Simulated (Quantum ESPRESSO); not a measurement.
# How field gradients follow strain in K$_{2}$LiAlH$_{6}$ (Fm-3m)

```
CELL_PARAMETERS angstrom
      0.00000     3.88035     3.88035
      3.88035     0.00000     3.88035
      3.88035     3.88035     0.00000
ATOMIC_POSITIONS crystal
  K  0.75000 0.75000 0.75000
  K  0.25000 0.25000 0.25000
  Li 0.50000 0.50000 0.50000
  Al 0.00000 0.00000 0.00000
  H  0.77028 0.22972 0.22972
  H  0.22972 0.77028 0.77028
  H  0.22972 0.77028 0.22972
  H  0.77028 0.22972 0.77028
  H  0.22972 0.22972 0.77028
  H  0.77028 0.77028 0.22972
```
The cell was made here from a computed Materials Project entry: atoms relaxed in the unchanged cell (PBE without dispersion, pw.x of a modified build of Quantum ESPRESSO, symmetry kept). The parent is K2LiAlH6 in Fm-3m; whether this form has been observed was not checked. Stability against distortions was not tested.

The last row's change in full: strained by +2 % along the cube axis and by -1 % across it, atoms relaxed (PBE, pw.x of Quantum ESPRESSO); the other rows go along the same path.

Method: field gradients by PBE PAW (JTH datasets; density from pw.x of Quantum ESPRESSO, gradients reconstructed from it by a script), 30 Ha, k-mesh 5×5×5 through Γ. Values are those of the named site's first atom. Cores are frozen. Against all-electron runs on small test molecules, this scheme's |Vzz| missed by +10 % on K, +6 % on Li, −7 % on Al, −3 to +1 % on H.

Unchanged cell: Vzz K (a.u.) = 0.000, Vzz Li (a.u.) = 0.000, Vzz Al (a.u.) = 0.000, Vzz H2 (a.u.) = 0.058.

Task: How do these values move along the path (axial strain (%): -2, -1, +1, +2)?

Result: 
```
axial strain (%)  Vzz K (a.u.)  Vzz Li (a.u.)  Vzz Al (a.u.)  Vzz H2 (a.u.)
----------------  ------------  -------------  -------------  -------------
-2                       0.009         -0.006         -0.005          0.063
-1                       0.004         -0.003         -0.003          0.060
0                        0.000          0.000          0.000          0.058
+1                      -0.003          0.003          0.002          0.056
+2                      -0.006          0.006          0.004          0.054
```

As single numbers, gradients under 0.02 a.u. lie near what cutoff and mesh leave (some 0.003 a.u. in our sweeps); these rows share cutoff and mesh counts, so their differences are steadier.
